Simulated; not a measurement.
Starting cell, CrCuO$_{2}$ (delafossite type, space group R-3m):

```xyz
4
Lattice="1.4819 0.8556 5.6401 -1.4819 0.8556 5.6401 0.0000 -1.7111 5.6401" Properties=species:S:1:pos:R:3 pbc="T T T"
Cu     0.0000     0.0000     0.0000
Cr     0.0000     0.0000     8.4602
O      0.0000     0.0000     1.8295
O      0.0000     0.0000    15.0910
```

In this cell atom 3 (O, nearest neighbour Cu at 1.829 Å; its periodic images, 2.96 Å or more away, move with it) is moved by s along Cartesian x, unit vector (1.000, 0.000, 0.000); all other atoms and the cell stay fixed.

Computed with PBEsol (plane waves to 420 eV, PAW, scalar-relativistic). k mesh 10×10×10 (Γ-centred), Fermi-Dirac smearing 0.05 eV. Energies are smeared free energies. CrCuO2 is run spin-polarised and with no Hubbard U. CrCuO2 was relaxed with its symmetry unable to fall. Relaxed CrCuO2 ends ferromagnetic. The magnetic order is the one the run started from; other orders were not tried. ΔE is measured from the undisplaced structure.

| s (Å) | ΔE (meV/cell) |
|---|---|
| -0.550 | 1736 |
| -0.440 | withheld |
| -0.330 | 612 |
| -0.220 | 268 |
| -0.110 | 66 |
| 0.000 | 0 |
| 0.110 | 66 |
| 0.220 | 268 |
| 0.330 | 612 |
| 0.440 | withheld |
| 0.550 | 1736 |

Problem. Fit an even polynomial form (powers 2, 4) to the given rows and predict ΔE at s = -0.440.

Solution. Least squares on the 9 given rows: ΔE = (5537)·s² + (668.2)·s⁴, in meV/cell with s in Å; root-mean-square residual 1.0 meV/cell. At -0.440 the fit gives 1097 meV/cell; the calculation gives 1104 meV/cell, so the interpolation is off by -7 (-0.6 %). The quadratic term alone would give 1072 meV/cell.

(For displaced atoms, the force is minus the slope of the energy, and its curvature is a force constant, which sets phonon frequencies.)
